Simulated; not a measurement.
A relaxation computed with an electronic-structure code, from input to last step.

```yaml
crystal:
  lattice:
    - [3.7572463915, 0.0, 0.0]
    - [-1.8786231958, 3.2538708233, 0.0]
    - [0.0, 0.0, 5.4280558282]
  atoms:
    - { symbol: Nb, position: [0.2915577057, 0.0, 0.125] }
    - { symbol: Nb, position: [0.0, 0.2915577057, 0.125] }
    - { symbol: Nb, position: [0.7084422943, 0.7084422943, 0.125] }
    - { symbol: O, position: [0.6666666667, 0.3333333333, 0.75] }
    - { symbol: O, position: [0.3333333333, 0.6666666667, 0.75] }
basis:
  ecutwfc: 420
kpoints:
  mp_grid: { grid: [6, 6, 4] }
hamiltonian:
  xc: pbe
scf:
  occupations: { method: gaussian, width: 0.1 }
  lower_state_search: "off"
output:
  forces: true
  stress: true
  eigenvalues: true
relax:
  adjacent_minimum: "off"
  f_tol: 0.04
  max_steps: 70
  cell: { stress_tol: 0.4 }
```

```bash
dft run input.yaml --threads 1 --pin off --max-ram 2560MiB --backend cpu --events-out ev --progress --plain --runs-dir out
```

Computed with DFT PBE, scalar-relativistic, plane waves, PAW.

Of 25 frames 10 are shown, positions in Å and forces in eV/Å; the SCF threshold varies from step to step. Steps run on the plane waves of an earlier cell, with a Pulay correction in the pressure. The basis is chosen afresh for the last frame, the zero of the energies, and at times for earlier ones too; energy and pressure step there, also at an unchanged geometry. Here that happened at steps 17 (-186 meV/atom, 13.3 GPa), 23 (-7 meV/atom, 0.7 GPa); the frames before carry an error of that size. The mark taken_back stands on steps that the optimiser undid.

```xyz
5
Lattice="3.7572 0.0000 0.0000 -1.8786 3.2539 0.0000 0.0000 0.0000 5.4281" Properties=species:S:1:pos:R:3:forces:R:3 pbc="T T T" step=1 free_energy_over_end_meV_per_atom=5813.53 pressure_GPa=142.74
Nb    1.0955    0.0000    0.6785   24.7612    0.0000   -0.7213
Nb   -0.5477    0.9487    0.6785  -12.3806   21.4439   -0.7213
Nb    1.3309    2.3052    0.6785  -12.3806  -21.4439   -0.7213
O     1.8786    1.0846    4.0710    0.0000    0.0000    1.0819
O     0.0000    2.1692    4.0710    0.0000    0.0000    1.0819
5
Lattice="4.3103 0.0000 0.0000 -2.1552 3.7329 0.0000 0.0000 0.0000 5.0353" Properties=species:S:1:pos:R:3:forces:R:3 pbc="T T T" step=4 free_energy_over_end_meV_per_atom=1533.19 pressure_GPa=34.43
Nb    1.4280    0.0000    0.4883   -0.0205    0.0000   -1.1998
Nb   -0.7140    1.2367    0.4883    0.0102   -0.0177   -1.1998
Nb    1.4412    2.4962    0.4883    0.0102    0.0177   -1.1998
O     2.1552    1.2443    3.9882    0.0000    0.0000    1.8000
O     0.0000    2.4886    3.9882    0.0000    0.0000    1.8000
5
Lattice="4.6797 0.0000 0.0000 -2.3398 4.0527 0.0000 0.0000 0.0000 4.8054" Properties=species:S:1:pos:R:3:forces:R:3 pbc="T T T" step=6 free_energy_over_end_meV_per_atom=869.02 pressure_GPa=2.67
Nb    1.5466    0.0000    0.4127    0.0167    0.0000   -0.2451
Nb   -0.7733    1.3394    0.4127   -0.0084    0.0145   -0.2451
Nb    1.5665    2.7133    0.4127   -0.0084   -0.0145   -0.2451
O     2.3398    1.3509    3.8860    0.0000    0.0000    0.3678
O     0.0000    2.7018    3.8860    0.0000    0.0000    0.3678
5
Lattice="4.7826 0.0000 0.0000 -2.3913 4.1418 0.0000 0.0000 0.0000 4.0002" Properties=species:S:1:pos:R:3:forces:R:3 pbc="T T T" step=9 free_energy_over_end_meV_per_atom=736.09 pressure_GPa=-1.99
Nb    1.5782    0.0000    0.4149   -0.0073    0.0000    0.5447
Nb   -0.7891    1.3668    0.4149    0.0036   -0.0063    0.5447
Nb    1.6022    2.7751    0.4149    0.0036    0.0063    0.5447
O     2.3913    1.3806    3.1279    0.0000    0.0000   -0.8170
O     0.0000    2.7612    3.1279    0.0000    0.0000   -0.8170
5
Lattice="4.8094 0.0000 0.0000 -2.4047 4.1650 0.0000 0.0000 0.0000 3.1997" Properties=species:S:1:pos:R:3:forces:R:3 pbc="T T T" step=12 free_energy_over_end_meV_per_atom=446.10 pressure_GPa=3.01
Nb    1.5864    0.0000    0.4427    0.0711    0.0000    1.6688
Nb   -0.7932    1.3738    0.4427   -0.0356    0.0616    1.6688
Nb    1.6115    2.7912    0.4427   -0.0356   -0.0616    1.6688
O     2.4047    1.3883    2.3356    0.0000    0.0000   -2.5031
O     0.0000    2.7767    2.3356    0.0000    0.0000   -2.5031
5
Lattice="4.7015 0.0000 0.0000 -2.3508 4.0716 0.0000 0.0000 0.0000 3.3050" Properties=species:S:1:pos:R:3:forces:R:3 pbc="T T T" step=14 free_energy_over_end_meV_per_atom=330.15 pressure_GPa=1.31
Nb    1.5612    0.0000    0.5736    0.5710    0.0000    0.0453
Nb   -0.7806    1.3520    0.5736   -0.2855    0.4945    0.0453
Nb    1.5702    2.7196    0.5736   -0.2855   -0.4945    0.0453
O     2.3508    1.3572    2.2380    0.0000    0.0000   -0.0680
O     0.0000    2.7144    2.2380    0.0000    0.0000   -0.0680
5
Lattice="4.7597 0.0000 0.0000 -2.3799 4.1220 0.0000 0.0000 0.0000 3.2033" Properties=species:S:1:pos:R:3:forces:R:3 pbc="T T T" step=17 free_energy_over_end_meV_per_atom=118.76 pressure_GPa=13.35
Nb    1.5967    0.0000    0.5606    0.0178    0.0000   -0.0006
Nb   -0.7983    1.3828    0.5606   -0.0089    0.0154   -0.0006
Nb    1.5815    2.7393    0.5606   -0.0089   -0.0154   -0.0006
O     2.3799    1.3740    2.1621    0.0000    0.0000    0.0009
O     0.0000    2.7480    2.1621    0.0000    0.0000    0.0009
5
Lattice="5.1945 0.0000 0.0000 -2.5972 4.4986 0.0000 0.0000 0.0000 2.7882" Properties=species:S:1:pos:R:3:forces:R:3 pbc="T T T" step=20 free_energy_over_end_meV_per_atom=39.30 pressure_GPa=4.12 taken_back
Nb    1.7298    0.0000    0.4940   -0.4212    0.0000   -0.0985
Nb   -0.8649    1.4981    0.4940    0.2106   -0.3648   -0.0985
Nb    1.7323    3.0005    0.4940    0.2106    0.3648   -0.0985
O     2.5972    1.4995    1.8729    0.0000    0.0000    0.1478
O     0.0000    2.9990    1.8729    0.0000    0.0000    0.1478
5
Lattice="5.1042 0.0000 0.0000 -2.5521 4.4203 0.0000 0.0000 0.0000 2.9230" Properties=species:S:1:pos:R:3:forces:R:3 pbc="T T T" step=22 free_energy_over_end_meV_per_atom=6.90 pressure_GPa=0.03
Nb    1.6987    0.0000    0.5121   -0.0015    0.0000   -0.0077
Nb   -0.8494    1.4711    0.5121    0.0008   -0.0013   -0.0077
Nb    1.7027    2.9492    0.5121    0.0008    0.0013   -0.0077
O     2.5521    1.4734    1.9721    0.0000    0.0000    0.0115
O     0.0000    2.9469    1.9721    0.0000    0.0000    0.0115
5
Lattice="5.1132 0.0000 0.0000 -2.5566 4.4282 0.0000 0.0000 0.0000 2.9207" Properties=species:S:1:pos:R:3:forces:R:3 pbc="T T T" step=25 free_energy_over_end_meV_per_atom=0.00 pressure_GPa=0.17
Nb    1.7024    0.0000    0.5110   -0.0094    0.0000    0.0014
Nb   -0.8512    1.4743    0.5110    0.0047   -0.0081    0.0014
Nb    1.7054    2.9539    0.5110    0.0047    0.0081    0.0014
O     2.5566    1.4761    1.9716    0.0000    0.0000   -0.0022
O     0.0000    2.9521    1.9716    0.0000    0.0000   -0.0022
```

The start is a random arrangement. At the end the space group is P-62m (tolerance 0.05 Å).

The run took 60 s on 1 thread of Intel(R) Xeon(R) 6975P-C (Granite Rapids) (shared host), peak memory 0.43 GiB.

The k mesh is coarse. Spin polarisation was left out, and a magnetic state may lie lower.